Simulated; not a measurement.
Bi:
```
CELL_PARAMETERS angstrom
      2.26665     1.30865     3.88647
     -2.26665     1.30865     3.88647
      0.00000    -2.61730     3.88647
ATOMIC_POSITIONS crystal
  Bi 0.23708 0.23708 0.23708
  Bi 0.76292 0.76292 0.76292
```

Relaxed with PBE+D3(BJ). Special points in fractions of this cell's reciprocal vectors: Γ (0.000, 0.000, 0.000); T (0.500, 0.500, 0.500); H2 (0.758, 0.242, 0.500); H0 (0.500, -0.242, 0.242); L (0.500, 0.000, 0.000); S0 (0.371, -0.371, 0.000); S2 (0.629, 0.000, 0.371); F (0.500, 0.000, 0.500).

Q: List the band energies nearest the Fermi level at these points for PBE+D3(BJ) (plane waves, PAW).

A: In eV from the Fermi level; about four levels below and three above (degenerate sets whole), none deeper than 8.9 eV; points with the same levels are listed once.

```csv
k,below,above
Γ,-7.42 -1.51 -1.25 -1.25,2.74 3.04 3.04
T,-0.81 -0.53 -0.53,0.51 0.51 0.55
H2,-4.17 -4.12 -0.31,0.66 5.12 5.12
L,-1.15 -1.01 -0.27 -0.26,0.36 0.77 7.71
S0,-4.48 -2.54 -2.53,3.06 3.16 4.64
F,-4.84 -3.12 -2.98,2.46 5.01 5.36
```

Space group R-3m (A7 (α-As type)). Symmetry was held in the PBE+D3(BJ) relaxation. The pairwise dispersion correction was not fitted to metals. The Fermi level of a semimetal is unsure by some 0.05 eV on such meshes. Scalar-relativistic: spin–orbit coupling is off unless named, which matters more the heavier the elements.

Potentials: the earlier of the program's two PAW sets.
